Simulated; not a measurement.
**SnBi (I-4m2): electronic heat capacity and spin susceptibility from the density of states**

Level of theory: DFT PBEsol, scalar-relativistic, plane waves, PAW.

Settings: cutoff 420 eV, Γ-centred mesh 14×14×14 on the computed 2-atom cell, Gaussian smearing of 0.10 eV; no spin polarisation.

Relaxed cell: I-4m2, a = 6.078 Å, b = 6.078 Å, c = 3.243 Å, α = 90.00°, β = 90.00°, γ = 90.00°, 2 atoms in the primitive cell. Whether it is the stable form of this composition wasn't checked.

The density of states at the Fermi level is 1.097 states/eV in the cell of 2 atoms (1 formula unit; both spins, tetrahedra on a 21×21×21 mesh).

**Question.** What Sommerfeld coefficient and Pauli susceptibility does this give?

**Answer.** Per formula unit N(E_F) = 1.097 states/eV. γ = (π²/3) k_B² N(E_F) N_A = 2.357 mJ/(mol K²) per state/eV, so γ = 2.6 mJ/(mol K²), a mole of formula units. χ_P = μ_B² N(E_F) N_A = 3.23×10⁻⁵ emu/mol per state/eV gives 3.5×10⁻⁵ emu/mol. This is the bare band result: a measured γ of the same phase is as a rule larger by a factor 1 + λ from phonons and spin fluctuations, the spin part of χ is larger by the Stoner factor, and a measured χ also holds orbital and core terms. N(E_F) at one energy is sensitive to the mesh where the density of states has sharp peaks.

Spin-orbit coupling is left out, which matters for the bands of heavy elements.

Cost: 1 run of about 3.4 core-minutes, on Arm Neoverse N1 (shared hosts).